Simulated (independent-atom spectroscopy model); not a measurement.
## X-ray reflectivity of VO₂ / MgO

Simulated: specular X-ray reflectivity by Parratt recursion with Névot-Croce roughness and Henke factors; no beam divergence or background; θ is the grazing angle of incidence, not 2θ. Photon energy 10000 eV; layers from the top.

```tsv
layer	density (g/cm³)	thickness (nm)	roughness of its top (nm)
VO₂	4.4	10.6	0.42
MgO	3.58	substrate	0.28
```

(θ (°), log₁₀ R): (0.100, -0.02), (0.150, -0.03), (0.200, -0.05), (0.250, -0.57), (0.300, -1.08), (0.350, -1.61), (0.400, -2.09), (0.450, -2.32), (0.500, -2.39), (0.550, -2.51), (0.600, -2.71), (0.650, -2.99), (0.700, -3.27), (0.750, -3.40), (0.800, -3.40), (0.850, -3.43), (0.900, -3.54), (0.950, -3.74), (1.000, -4.00), (1.050, -4.18), (1.100, -4.18), (1.150, -4.15), (1.200, -4.18), (1.250, -4.32), (1.300, -4.55), (1.350, -4.80), (1.400, -4.88), (1.450, -4.82), (1.500, -4.78), (1.550, -4.85), (1.600, -5.02), (1.650, -5.29), (1.700, -5.52), (1.750, -5.50), (1.800, -5.40), (1.850, -5.38), (1.900, -5.48), (1.950, -5.71), (2.000, -6.03), (2.050, -6.20)

The reflectivity stays below one half from 0.25° on. Away from its ends the grid shows 3 minima deeper than 0.02 in log₁₀ R, and log₁₀ R is -6.2 at 2.05°.
